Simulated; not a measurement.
According to DFT-PBE with PAW potentials, NaSnN in the hexagonal phase (P6_3mc; Sn on 2a, Na on 2b, N on 2b) relaxes to a = 3.367 Å, c = 11.015 Å. Sn has 3 nearest neighbours from 2.23 Å (trigonal pyramidal); Na has 3 nearest neighbours from 2.52 Å (trigonal pyramidal). Its formation energy from the elements is -0.063 eV/atom, with no fitted shifts.

It is gapped at this level: 0.92 eV (indirect). The valence maximum lies on the K–Γ line, 54 % of the way from K and the conduction minimum at Γ. Electrons at the band edge weigh 0.17, 0.21, 0.21 mₑ (principal values). The hole mass is 0.47, 2.0, 7.0 mₑ (principal values).

The bulk modulus is 48.5 GPa.

The measured cell (COD 7100128, doi:10.1039/b505208d; 220 K, pressure taken as ambient) has 17.44 Å³ per atom; the computed volume differs by 3.3 %, which includes thermal expansion and zero-point motion.

The workflow started from an entry of the Crystallography Open Database (COD, 220 K). Its standing as an ambient phase is unchecked. The PBE relaxation kept the symmetry of its start; whether a distortion lowers the energy is not shown. The references are the lowest solids computed at this level, not always the standard phases (solids in place of the gases). Scalar-relativistic: spin–orbit coupling is off unless named, which matters more the heavier the elements.

Potentials: the later of the program's two PAW sets.
